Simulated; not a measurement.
## Fields on a plane of W2C (CdI2 type, space group P-3m1)

```
CELL_PARAMETERS angstrom
      3.03475     0.00000     0.00000
     -1.51737     2.62817     0.00000
      0.00000     0.00000     4.65634
ATOMIC_POSITIONS crystal
  C  0.00000 0.00000 0.00000
  W  0.33333 0.66667 0.25517
  W  0.66667 0.33333 0.74483
```

The slice is a (1 -1 0 0) plane (indices of the conventional cell) through the point (0.333, 0.667, 0.255) (fractional), spanned by u = [110] and v = [001] in vectors of this cell: u (3.03 Å) and v (4.66 Å, at 90° to u). It covers one period; positions are fractions (u, v).

Atoms on it: W at (0.00, 0.00). Other atoms lie within 1 Å of the plane.

All values below come from PBE-D3(BJ) (plane waves to 420 eV, PAW, scalar-relativistic). k mesh 18×18×10. These are valence fields of a PAW run, semicore shells included where kept as valence: close to a nucleus they are smooth pseudo fields. Spin-orbit coupling is left out, though W is heavy. W2C is run without spin polarisation. W2C was placed on the CdI2 prototype, with C on the Cd site; W2C has been reported in this structure, and also with other orderings of its carbon. W2C was relaxed with its symmetry unable to fall.

```
|9998642111246899|
|9998532111235899|
|9876432222234678|
|6654322222223456|
|3332222333222233|
|1111223333322111|
|0011223333322110|
|0001123333321100|
|0001123333321100|
|0000123444321000|
|0001123454321100|
|0001124555421100|
|0001123454321100|
|0001123343321100|
|0011112222211110|
|1111111111111111|
|1111111111111111|
|2211110000011112|
|4332110000011233|
|6654211000112456|
|9876421000124678|
|9998531000135899|
|9998631101136899|
|8999742111247999|
```
Scale: ten equal steps from -0.69 (start of '0') to 0.73 (end of '9'), in the order '0123456789'. Values: log₁₀ of the valence density in e/Å³. The map has 16 points along u (one character each, u = 0 at the left) and 24 along v (v = 0 in the bottom row). The scale is logarithmic, as a density can span decades between atoms and voids.

```tsv
v \ u	0.00	0.12	0.25	0.38	0.50	0.62	0.75	0.88
0.92	x	0.71	0.41	0.24	0.42	0.24	0.41	0.71
0.83	0.57	0.41	0.23	0.48	0.62	0.48	0.23	0.41
0.75	0.14	0.18	0.39	0.60	0.66	0.60	0.39	0.18
0.67	0.20	0.26	0.36	0.42	0.43	0.42	0.36	0.26
0.58	0.25	0.24	0.21	0.23	0.27	0.23	0.21	0.24
0.50	0.37	0.30	0.19	0.27	0.37	0.27	0.19	0.30
0.42	0.54	0.44	0.24	0.23	0.29	0.23	0.24	0.44
0.33	0.56	0.54	0.39	0.22	0.18	0.22	0.39	0.54
0.25	0.27	0.31	0.40	0.40	0.36	0.40	0.40	0.31
0.17	0.54	0.42	0.22	0.35	0.48	0.35	0.22	0.42
0.08	x	0.72	0.45	0.22	0.41	0.22	0.45	0.72
0.00	x	x	0.59	0.19	0.34	0.19	0.59	x
```

Values: electron localisation function (ELF). Points within 0.4 Å of a nucleus are blanked (x), as the pseudised field means little there.
